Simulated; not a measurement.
LaGa2 (space group P6/mmm)

```xyz
3
Lattice="4.3325 0.0000 0.0000 -2.1662 3.7520 0.0000 0.0000 0.0000 4.4599" Properties=species:S:1:pos:R:3 pbc="T T T"
La     0.0000     0.0000     0.0000
Ga     0.0000     2.5013     2.2300
Ga     2.1662     1.2507     2.2300
```

The relaxed cell is deformed in two ways at once: its volume V is scaled, and at that volume it is stretched along z (the c axis of the conventional cell) so that c/a changes. Fractional atomic positions are held.

Method: PBE (plane waves to 420 eV, PAW, scalar-relativistic). k mesh 12×12×11 (Γ-centred), Fermi-Dirac smearing 0.05 eV. Compression counts positive. With partly filled bands, the response to shear is sensitive to the k mesh, so small differences along c/a are uncertain. LaGa2 is run without spin polarisation. LaGa2 was relaxed with its symmetry unable to fall. The last digit holds for this mesh only.

Changes of P (GPa) from the point V/V₀ = 1.000, (c/a)/(c/a)₀ = 1.000 when one coordinate moves alone (two changes are said to add if the coupling is within 5 % of the smaller one, nearly so within 20 %):

| point | change |
|---|---|
| V/V₀ = 1.000, (c/a)/(c/a)₀ = 0.880 | -1.33 |
| V/V₀ = 1.000, (c/a)/(c/a)₀ = 0.940 | -0.68 |
| V/V₀ = 0.960, (c/a)/(c/a)₀ = 1.000 | 3.02 |
| V/V₀ = 0.980, (c/a)/(c/a)₀ = 1.000 | 1.43 |
| V/V₀ = 1.020, (c/a)/(c/a)₀ = 1.000 | -1.28 |
| V/V₀ = 1.040, (c/a)/(c/a)₀ = 1.000 | -2.42 |
| V/V₀ = 1.000, (c/a)/(c/a)₀ = 1.060 | 0.75 |
| V/V₀ = 1.000, (c/a)/(c/a)₀ = 1.120 | 1.60 |

### Question
Do the two effects add at V/V₀ = 0.980, (c/a)/(c/a)₀ = 1.120? Give the computed change.

### Answer
The sum of the single changes is 1.43 + (1.60) = 3.03; the calculation gives 3.12, so the coupling contributes 0.09 (under 20 % of the smaller single change, nearly additive).

(Under strain, the slope of the energy per volume gives the stress and its curvature an elastic modulus.)
